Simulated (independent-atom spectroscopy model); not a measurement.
**CsGdHgSe₃: electron backscattering and penetration**

Material: CsGdHgSe₃, density 6.405 g/cm³ (from a cell in the Crystallography Open Database). Monte Carlo simulation with 6000 electron tracks, free-atom Dirac elastic cross sections and the Joy-Luo stopping power; no straggling, secondaries or channelling.

Input settings:

```yaml
task: "sem"
elements: ["Cs", "Gd", "Hg", "Se"]
counts: [1, 1, 1, 3]
density: 6.405   # g/cm^3
beam_energy: [3, 20, 30]   # keV
tilt: 0   # deg
```

Beam tilt 0° from the normal.

```
beam (keV)  backscatter coefficient  mean exit energy / beam energy  depth holding 99 % of tracks (nm)  median deposition depth (nm)  radius holding 90 % of exits (nm)
         3                     0.39                            0.72                                 93                            26                                 42
        20                     0.41                            0.75                               1500                           450                                800
        30                     0.41                            0.75                               3000                           870                               1600
```

Run: 1.2 s of CPU time on 1 thread of Intel(R) Xeon(R) Processor @ 2.60GHz (shared host), peak memory 0.87 GiB.
